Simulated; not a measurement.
The start is a relaxed GeS cell deformed by the Cartesian strain tensor (xx, yy, zz, yz, xz, xy) = (-0.034, -0.159, 0.040, -0.010, -0.055, -0.015). The structure is fully relaxed (lattice and positions, P = 0) with PBEsol (plane waves to 420 eV, PAW, scalar-relativistic). The first steps use a coarse 3×8×6 k-mesh.

The start:
```
GeS
1.0
    9.94384    -0.15441    -0.56616
   -0.05494     3.08030    -0.03480
   -0.22841    -0.03945     4.31897
Ge S
4 4
Cartesian
  1.14471   0.74691   0.44376
  3.60307   2.22696   2.43782
  8.51578   2.13953   3.27425
  6.05742   0.65948   1.28020
  8.34782   0.61895   1.64641
  6.17269   2.17095   3.90427
  1.31267   2.26748   2.07161
  3.48780   0.71548  -0.18626
```

Question: How large is the pressure on the unrelaxed cell, and of which sign?

Answer: +18.0 GPa (positive: the cell is compressed).

Question: How much energy is released per atom?

Answer: 0.26 eV/atom.

Question: How does the volume change?

Answer: +18.8 %, from 16.48 to 19.57 Å³/atom.

Question: Is the parent structure recovered?

Answer: It returns to the parent structure, Pnma (No. 62).

Question: How do the shortest distances between atoms change?

Answer: The closest pairs of elements (up to four, under 3.6 Å), start → end: Ge–S 2.23 → 2.45 Å; Ge–Ge 2.87 → 3.22 Å; S–S 3.08 → 3.48 Å.

Final structure:

```cif
data_Ge4S4
_chemical_formula_sum 'Ge4 S4'
_space_group_name_H-M_alt 'Pnma'
_space_group_IT_number 62
_space_group_name_Hall '-P 2ac 2n'
_cell_length_a 10.29359
_cell_length_b 3.66268
_cell_length_c 4.15264
_cell_angle_alpha 90.000
_cell_angle_beta 90.000
_cell_angle_gamma 90.000
loop_
_atom_site_label
_atom_site_type_symbol
_atom_site_symmetry_multiplicity
_atom_site_Wyckoff_symbol
_atom_site_fract_x
_atom_site_fract_y
_atom_site_fract_z
_atom_site_occupancy
Ge1 Ge 4 c 0.11928 0.25000 0.87967 1
S1 S 4 c 0.14774 0.75000 0.49491 1
```

Final values are on a 4×9×8 k-mesh of the relaxed cell. No spin polarisation in the result.

The run could not lose the symmetry of its start.
